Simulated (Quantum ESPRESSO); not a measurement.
```
CELL_PARAMETERS angstrom
     10.37387     0.00000     0.00000
      0.00000     3.47491     0.00000
      0.00000     0.00000     3.79293
ATOMIC_POSITIONS crystal
  Zr 0.88075 0.75000 0.74995
  Zr 0.11925 0.25000 0.25005
  Zr 0.61925 0.25000 0.24995
  Zr 0.38075 0.75000 0.75005
  O  0.21563 0.75000 0.40126
  O  0.78437 0.25000 0.59874
  O  0.28437 0.25000 0.90126
  O  0.71563 0.75000 0.09874
  O  0.47350 0.75000 0.25993
  O  0.52650 0.25000 0.74007
  O  0.02650 0.25000 0.75993
  O  0.97350 0.75000 0.24007
```
The cell comes from the Materials Project (a computed structure). It is ZrO2 in Pnma; whether this form has been observed was not checked. Stability against distortions was not tested. The run has no spin polarisation.

A lattice sum over point charges, one formal value an element (Zr +4, O -2), with no Sternheimer factor, costs far less than a self-consistent run. Taken along the main axis of each site's self-consistent tensor, it gives:

| site | V along that axis, point charges (a.u.) |
|---|---|
| Zr (atoms 1, 2, 3, 4) | 0.004 |
| O2 (atoms 9, 10, 11, 12) | -0.016 |

Task: How do the values of a PBE PAW density (pw.x of a modified build of Quantum ESPRESSO, JTH datasets) with the all-electron reconstruction of Petrilli and co-workers compare?

Result: 
```csv
site,"Vzz, PAW (a.u.)",PAW over point charges
Zr,0.298,70
O2,-0.056,3.4
```
  Cores are frozen. Against all-electron runs on small test molecules, this scheme's |Vzz| missed by −2 to +6 % on O. Zr had no test against all-electron runs.
